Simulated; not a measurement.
The relaxed structure here is a generated cell of MgB2: the first start was made by placing the elements on the sites of a structure type, and the end was not matched to a known phase here, so it may be hypothetical. Known forms of MgB2 include space group No. 191.

A relaxed cell of MgB2 (C2/m (No. 12)), relaxed on a k-mesh at least as fine as the one used below. Method: PBE (plane waves to 420 eV, PAW, scalar-relativistic). Γ-centred k-mesh 12×12×5 on the run's cell (coarser than for final values), Fermi–Dirac smearing 0.05 eV.

```yaml
crystal:
  lattice:
    - [2.75486, -1.52731, 0.00000]
    - [2.75486, 1.52731, 0.00000]
    - [-1.05771, 0.00000, 7.54312]
  atoms:
    - { symbol: B, position: [0.75516, 0.75516, 0.10156] }
    - { symbol: B, position: [0.43554, 0.43554, 0.10728] }
    - { symbol: B, position: [0.24484, 0.24484, 0.89844] }
    - { symbol: B, position: [0.56446, 0.56446, 0.89272] }
    - { symbol: Mg, position: [0.12797, 0.12797, 0.33099] }
    - { symbol: Mg, position: [0.87203, 0.87203, 0.66901] }
```

The atoms are displaced along an unstable phonon of this cell by (Å):

```tsv
atom	ux	uy	uz
B1	0.000	-0.150	0.000
B2	0.000	-0.117	0.000
B3	0.000	0.150	0.000
B4	0.000	0.117	0.000
Mg5	0.000	-0.058	0.000
Mg6	0.000	0.058	0.000
```

**Question.** What forces (eV/Å) and pressure result?

**Answer.** 
```csv
atom,Fx,Fy,Fz
B1,0.09,0.14,-0.08
B2,-0.37,0.00,-0.25
B3,-0.09,-0.14,0.08
B4,0.37,0.00,0.25
Mg5,0.00,-0.13,-0.07
Mg6,0.00,0.13,0.07
```

Pressure -0.1 GPa.

The undisplaced cell is probably no minimum: from this displacement the run went on to P-1 (No. 2), 0.01 eV/atom below it.

No spin polarisation in the result.
